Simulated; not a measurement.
How far is this Sn2As2Se from the hull?

All numbers below come from DFT PBE, scalar-relativistic, plane waves, PAW. All cells share a 420 eV cutoff and Γ-centred k meshes spaced at most about 0.3 Å⁻¹ (about 0.25 or finer for metals, 2π included). No spin polarisation.

Energies over the elements count from the elements' standard structures at the same level, with no fitted energy shifts. The references include grey tin.

Temperature and zero-point effects are left out. Weakly bound directions are ill-defined at this level, which has no dispersion term (Sn2As2Se P6/mmm, SnSe Pnma). In Sn4As3 R-3m an odd number of electrons in the primitive cell allows no gap without spin; a larger cell or a magnetic state could open one. The reference forms of As and Se are held partly by dispersion forces, which this level lacks.

The competitors are the elements and 10 reference phases of this chemical system (from databases or known types, among them As2Se, As2Se3, As4Se3, AsSe, Sn3As, Sn3As4, Sn4As3, SnAs), relaxed at the same level; other known phases may be missing.

The candidate was reached from: random cell.

```xyz
5
Lattice="5.3244 0.0000 0.0000 -2.6622 4.6111 0.0000 0.0000 0.0000 10.2705" Properties=species:S:1:pos:R:3 pbc="T T T"
Sn    0.0000    3.0741    0.0000
Sn    2.6622    1.5370    0.0000
As    0.0000    0.0000    4.0758
As    0.0000    0.0000    6.1947
Se    0.0000    0.0000    0.0000
```

The lowest competing mixture at this composition:

```json
{"phase": "As", "space group": "-", "source": "element", "share of atoms": "0.2500", "ΔE_f (eV/atom)": "-0.0005"}
{"phase": "Sn4As3", "space group": "R-3m (No. 166)", "source": "COD", "share of atoms": "0.3500", "ΔE_f (eV/atom)": "-0.074"}
{"phase": "SnSe", "space group": "Pnma (No. 62)", "source": "Materials Project", "share of atoms": "0.4000", "ΔE_f (eV/atom)": "-0.438"}
```

The lowest database cell of As (-0.0005) lies slightly below the reference, hence the non-zero entry.

Problem. What are the hull's energy here, the candidate's formation energy and its margin?

Solution. The hull lies at -0.201 eV/atom, the weighted sum of the last column. The candidate has 0.588 eV/atom, which is 0.79 eV/atom above it. The candidate matches no cell in the subsets of the Crystallography Open Database and the Materials Project at hand. The margin is far too high for a likely synthesis. It holds As–As pairs (shortest 2.12 Å).
